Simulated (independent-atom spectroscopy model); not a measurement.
Simulated for a thin foil from relativistic binary-encounter-Bethe cross sections with tabulated yields, Coster-Kronig feeding and branching; no absorption or detector response. Only a fixed set of main lines is modelled (Kα, Kβ; from Sc Lℓ, Lη, Lα, Lβ1-4,6,15, Lγ1-3; from Gd Mα and Mβ, which are rough), and Siegbahn partners within 80 eV are merged at their weighted mean. Lines under 0.5 % are left out. Conditions: 200 keV beam, spectrum up to 20 keV.

Q: Every element of the compound shows at least one peak. Which elements are present, and in what ratio?

```
energy (keV)  relative intensity
       0.811                 4.3
       0.831                 1.0
       0.929                69.3
       0.949                17.8
       1.022                 3.5
       2.622               100.0
       2.816                 8.1
       3.795                 1.2
       4.285                32.2
       4.620                14.4
       4.690                 5.7
       4.935                 4.9
       5.281                 2.2
       5.549                 1.3
       8.041                66.2
       8.905                 8.9
```

In this model the signal per atom, relative to the largest, is 1.00 for the peak at 0.929, 0.962 for the peak at 2.622, 0.928 for the peak at 4.285.

A: CsCu₂Cl₃. Assignments: 0.811 Cu Lℓ, 0.831 Cu Lη, 0.929 Cu Lα1,2, 0.949 Cu Lβ1, 1.022 Cu Lβ3,4, 2.622 Cl Kα1,2, 2.816 Cl Kβ1,3, 3.795 Cs Lℓ, 4.285 Cs Lα1,2, 4.620 Cs Lβ1, 4.690 Cs Lβ3,4, 4.935 Cs Lβ2,15, 5.281 Cs Lγ1, 5.549 Cs Lγ2,3, 8.041 Cu Kα1,2, 8.905 Cu Kβ1,3. Intensity over signal per atom gives Cu 69.3/1.00 ≈ 69, Cl 100.0/0.962 ≈ 100, Cs 32.2/0.928 ≈ 35, in the ratio 2 : 3 : 1.
